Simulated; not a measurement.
Input file for the program:

Input:
```yaml
crystal:
  lattice:
    - [4.2828316878, 0.0, 0.0]
    - [-2.1414158439, 3.7090410417, 0.0]
    - [0.0, 0.0, 7.0690962158]
  atoms:
    - { symbol: La, position: [0.0, 0.0, 0.0] }
    - { symbol: Al, position: [0.6666666667, 0.3333333333, 0.3645265467] }
    - { symbol: Al, position: [0.3333333333, 0.6666666667, 0.6354734533] }
    - { symbol: Ge, position: [0.6666666667, 0.3333333333, 0.7269515415] }
    - { symbol: Ge, position: [0.3333333333, 0.6666666667, 0.2730484585] }
kpoints:
  mp_grid: { grid: [11, 11, 6] }
hamiltonian:
  xc: r2scan
  pseudopotentials: { paw: { folder: ./paw }, kind: paw }
scf:
  occupations: { method: gaussian, width: 0.05 }
relax:
  f_tol: 0.01
  max_steps: 60
  cell: { stress_tol: 0.008 }
output: { eigenvalues: true }
```

Output (shortened):

```
Pseudopotential: La, paw, valence charge 11
Pseudopotential: Al, paw, valence charge 3
Pseudopotential: Ge, paw, valence charge 14
Functional definition: r2SCAN
Crystal: 5 atoms, lattice volume = 112.294 Å³
Basis set: ecut = 500 eV, 2839 PW (Γ), exchange–correlation on 128×128×216 points (64 copies of the dense FFT grid, shifted against one another)
Bands: 28, of which v1, the nominal top of the filled ones, is band 23 counted from 1 (22 counted from 0)
Symmetry: 12 space group operations
Space group: P-3m1 (ITA 164), of the structure as read, at distance tolerance 4.8e-5 Å
k-points: 84 of 726
SCF 1 converged in 10 iterations: F = -15954.273228 eV  dr2 = 2.89e-8
relax step   1: F+E_penalty+E_count = -15954.27322777 eV  Δ(F+E_penalty+E_count) = +0.000e0 eV  max|allowed force component| = 7.535e-3 eV/Å  Δτ_max = 0.0000 Å  P = +0.089 GPa  Ω = 112.294 Å³  (10 SCF iters, dr2 threshold 1.00e-7 eV, accepted)
Crystal: 5 atoms, lattice volume = 112.427 Å³
SCF 2 converged in 5 iterations: F = -15954.273592 eV  dr2 = 3.72e-8
relax step   2: F+E_penalty+E_count = -15954.27359189 eV  Δ(F+E_penalty+E_count) = -3.641e-4 eV  max|allowed force component| = 1.144e-2 eV/Å  Δτ_max = 0.0025 Å  P = +0.037 GPa  Ω = 112.427 Å³  energy of the carried Pulay correction = -1.263e-5 eV  (5 SCF …
Crystal: 5 atoms, lattice volume = 112.535 Å³
Basis set: ecut = 500 eV, 2863 PW (Γ), exchange–correlation on 128×128×216 points (64 copies of the dense FFT grid, shifted against one another)
SCF 3 converged in 7 iterations: F = -15954.273647 eV  dr2 = 4.31e-10
relax step   3: F+E_penalty+E_count = -15954.27364706 eV  Δ(F+E_penalty+E_count) = -5.517e-5 eV  max|allowed force component| = 1.086e-2 eV/Å  Δτ_max = 0.0014 Å  P = +0.002 GPa  Ω = 112.535 Å³  energy of the carried Pulay correction = -2.313e-5 eV  (7 SCF …
Crystal: 5 atoms, lattice volume = 112.527 Å³
SCF 4 converged in 6 iterations: F = -15954.273664 eV  dr2 = 1.42e-9
relax step   4: F+E_penalty+E_count = -15954.27366366 eV  Δ(F+E_penalty+E_count) = -1.660e-5 eV  max|allowed force component| = 5.025e-3 eV/Å  Δτ_max = 0.0014 Å  P = -0.006 GPa  Ω = 112.527 Å³  energy of the carried Pulay correction = -2.235e-5 eV  (6 SCF …
Crystal: 5 atoms, lattice volume = 112.527 Å³
SCF 5 converged in 6 iterations: F = -15954.273686 eV  dr2 = 1.05e-12
relax step   5: F+E_penalty+E_count = -15954.27368641 eV  Δ(F+E_penalty+E_count) = -2.276e-5 eV  max|allowed force component| = 5.028e-3 eV/Å  Δτ_max = 0.0000 Å  P = -0.006 GPa  Ω = 112.527 Å³  stress off target by 6.07e-3 GPa  SCF on the basis re-selected at …
SCF converged after 6 iterations
Stability not checked: this state was not tested for a lower state beside it, because too few of the mixer's solves of this state at the end of the SCF gave a …
Free energy (F): -15954.273686 eV
Harris-Foulkes:  -15954.273686 eV  (|F-HF|=3.64e-12)
Internal energy: -15954.271766 eV  (E = F + TS)
E sigma→0 (E₀):  -15954.272726 eV
Entropy (-TS):   -0.001920 eV (-0.384 meV/atom)
Fermi energy:    9.702245 eV
--- Per-component energies (eV) ---
  E_band       = -321.176254
  E_kinetic    = 417.158292
  E_local      = -5134.039450  (includes V_loc(G=0)·N_el)
  E_nonlocal   = 540.591637
  E_hartree    = 2439.393309
  E_xc         = -337.690666
  E_vxc        = -357.584341  (∫ρ·V_xc dr)
  E_paw        = -10439.904451  (= ΣΔE_a)
  E_vpaw       = -683.479374  (= ΣTr[D̂ρ^β])
  E_aug_tail   = -0.000007  (compensation charges beyond the density's cutoff)
  E_vtau       = 17.390358  (kinetic-family band-sum trace: ∫τ·v_τ [+ j·A + Jᵃ·Aᵃ] dr)
  E_ewald      = -3437.556916
  E_core_change = -2.223514  (= ΣΔE_core)
  E_smearing   = -0.001920  (= −TS)
  E_closure    =  0.000000  (closes the sum)
  Σ components = -15954.273686   (vs F -15954.273686, Δ=0.00e0)
--- Forces (eV/Å), atoms counted from 1 ---
  atom   1  La     0.00000000     0.00000000     0.00000000
  atom   2  Al     0.00000000     0.00000000     0.00125978
  atom   3  Al     0.00000000     0.00000000    -0.00125978
  atom   4  Ge     0.00000000     0.00000000    -0.00502765
  atom   5  Ge     0.00000000     0.00000000     0.00502765
  max |Σ_I F_I| component: 1.73e-18 eV/Å
--- Stress (GPa, compression-positive) ---
       -0.006072       0.000000       0.000000
        0.000000      -0.006072       0.000000
        0.000000       0.000000      -0.004684
  P = ⅓ Tr σ = -0.0056 GPa (-0.056 kbar)
--- Band table (eV; the first three rows and the last of 84) ---
  k-point 0: bands = ["-24.5930", "-15.2952", "-15.2952", "-15.2946", "-15.2946", "-15.2754", "-15.2752", "-15.2636", "-15.2636", "-15.2619", "-15.2619", "-8.0933", "-7.7445", "-7.7445", "-2.1585", "0.2568", "4.1832", "7.1796", "7.1796", "8.7871", "8.9602", …
  k-point 1: bands = ["-24.5930", "-15.2960", "-15.2960", "-15.2939", "-15.2939", "-15.2754", "-15.2751", "-15.2635", "-15.2635", "-15.2620", "-15.2620", "-8.0963", "-7.7445", "-7.7445", "-2.0761", "0.0663", "4.4739", "7.2504", "7.2504", "8.5282", "8.7284", …
  k-point 2: bands = ["-24.5929", "-15.2967", "-15.2967", "-15.2932", "-15.2932", "-15.2755", "-15.2751", "-15.2632", "-15.2632", "-15.2622", "-15.2622", "-8.1023", "-7.7445", "-7.7445", "-1.8707", "-0.3252", "5.1728", "7.4560", "7.4560", "7.5634", "8.2783", …
  k-point 83: bands = ["-24.5602", "-15.2955", "-15.2936", "-15.2936", "-15.2887", "-15.2728", "-15.2726", "-15.2648", "-15.2636", "-15.2633", "-15.2604", "-8.0865", "-7.9982", "-7.9288", "-0.1635", "0.2170", "3.6623", "3.8221", "5.2425", "6.2959", "6.8167", …
--- Relaxed structure (4 steps of the walk, 4 accepted, 1 SCFs on fresh bases) ---
  F+E_penalty+E_count = -15954.27368641 eV   max|allowed force component| = 5.028e-3 eV/Å   (the final SCF, on the basis selected at the relaxed cell)
  cell:  # Å, volume = 112.5273 Å³
    - [4.293847848928825, 0.0, 0.0]
    - [-2.1469239244644127, 3.7185813171575295, 0.0]
    - [0.0, 0.0, 7.04747946619209]
  atoms:
    - { symbol: La, position: [0.0, 0.0, 0.0] }
    - { symbol: Al, position: [0.6666666666666667, 0.33333333333333337, 0.3642426684104452] }
    - { symbol: Al, position: [0.33333333333333337, 0.6666666666666667, 0.6357573315895549] }
    - { symbol: Ge, position: [0.6666666666666667, 0.33333333333333337, 0.7272456783057271] }
    - { symbol: Ge, position: [0.33333333333333337, 0.6666666666666667, 0.27275432169427294] }
```

Cost: about 5 core-minutes (a rough figure) on shared cores.

The workflow started from a Materials Project entry (that database holds measured and hypothetical structures alike); the Crystallography Open Database files this formula in space group No. 164, but the cells were not matched. Its standing as an ambient phase is unchecked. The cell was relaxed with r²SCAN under the symmetry of its start; whether a distortion lowers the energy is not shown. Spin–orbit coupling is left out wherever it is not named.

Potentials: the earlier of the program's two PAW sets. The files were generated under PBE; for other functionals the program regenerates the frozen cores, and for LDA and PBEsol the local potential too.

The program is a plane-wave DFT code.
